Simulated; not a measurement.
Li2S (anti-fluorite, Fm-3m) at seven volumes, DFT-PBEsol with PAW potentials, scaled uniformly. One row is withheld.

```json
[
 {"V (Å³/atom)": "13.710", "P (GPa)": "4.78"},
 {"V (Å³/atom)": "14.162", "P (GPa)": "2.95"},
 {"V (Å³/atom)": "14.614", "P (GPa)": "1.37"},
 {"V (Å³/atom)": "15.066", "P (GPa)": "0.01"},
 {"V (Å³/atom)": "15.518", "P (GPa)": "?"},
 {"V (Å³/atom)": "15.970", "P (GPa)": "-2.18"},
 {"V (Å³/atom)": "16.422", "P (GPa)": "-3.06"}
]
```

Question: Fit the shown pressures and predict the withheld one.

Answer: P = (3/2)B₀(x^(7/2) − x^(5/2))[1 + (3/4)(B′ − 4)(x − 1)] with x = (V₀/V)^(2/3). Least squares on the six rows gives V₀ = 15.070 Å³/atom, B₀ = 42.1 GPa, B′ = 3.89. At V = 15.518, x = 0.9807 and P = -1.16 GPa. The run itself gave -1.16 GPa.

The PBEsol relaxation kept the symmetry of its start.

Potentials: the later of the program's two PAW sets.
